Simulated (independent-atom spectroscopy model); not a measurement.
CaSi₂Cu₂: X-ray fluorescence

Material: CaSi₂Cu₂, density 4.544 g/cm³ (from a cell in the Crystallography Open Database). Calculated with the Sherman equation for a thick sample under monochromatic light: primary fluorescence only, ideal detector. Only a fixed set of main lines is modelled (Kα, Kβ; from Sc Lℓ, Lη, Lα, Lβ1-4,6,15, Lγ1-3; from Gd Mα and Mβ, which are rough), and Siegbahn partners within 80 eV are merged at their weighted mean. Lines under 1 keV or 0.3 % are left out.

Input settings:

```yaml
task: "xrf"
elements: ["Ca", "Si", "Cu"]
counts: [1, 2, 2]
density: 4.544   # g/cm^3
photon_energy: 8.048   # keV
incidence_angle: 90   # deg
take_off_angle: 30   # deg
```

Conditions: 8.048 keV photons, incidence 90°, take-off 30° from the surface.

```
energy (keV)  assignment  relative intensity  depth (μm)
       1.740    Si Kα1,2                 3.8        0.53
       3.690    Ca Kα1,2               100.0         2.4
       4.013    Ca Kβ1,3                15.4         3.0
```

The depth is the 1/e sampling depth of each line in this geometry.

**Question.** How do the shares of the listed intensity compare with the atomic fractions?

**Answer.** Ca: 96.8 % of the intensity, 20.0 % of the atoms; Si: 3.2 % of the intensity, 40.0 % of the atoms. Excitation, fluorescence yield and absorption in the matrix differ from line to line. No peak is listed for Cu (not excited, outside the range or under the cut).
